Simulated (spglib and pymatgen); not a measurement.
The cell below is in an arbitrary setting: basis, origin, orientation and order of atoms are not standard.

```yaml
crystal:
  lattice:
    - [-3.92322, 5.25454, -2.77490]
    - [-1.85593, -2.28837, 5.69127]
    - [-10.25234, 14.86771, 2.63479]
  atoms:
    - { symbol: Cl, position: [0.02951, 0.60444, 0.68481] }
    - { symbol: Cl, position: [0.18585, 0.32304, 0.12111] }
    - { symbol: Cl, position: [0.10741, 0.60417, 0.32551] }
    - { symbol: Cl, position: [0.02924, 0.24487, 0.83998] }
    - { symbol: Cl, position: [0.18612, 0.68261, 0.96594] }
    - { symbol: Cl, position: [0.10795, 0.32331, 0.48041] }
    - { symbol: Sc, position: [0.10768, 0.96374, 0.73628] }
    - { symbol: Sc, position: [0.10768, 0.96374, 0.06964] }
```

Problem. Find the space group, the conventional cell and the occupied Wyckoff positions.

Solution. Trigonal, point group -3, Pearson symbol hR8; the primitive cell holds 8 atoms. Sites, in one of the equivalent choices of origin:

Space group R-3, hexagonal axes (No. 148); a = 6.4087 Å, b = 6.4087 Å, c = 18.2511 Å, α = 90.00°, β = 90.00°, γ = 120.00°

```csv
atom,site,symmetry,x,y,z
Sc,6c,3.,0.0000,0.0000,0.3333
Cl,18f,1,0.3595,0.0001,0.0775
```

Structure: Materials Project mp-23309, relaxed with DFT. By spglib and pymatgen, symprec 0.01 Å.
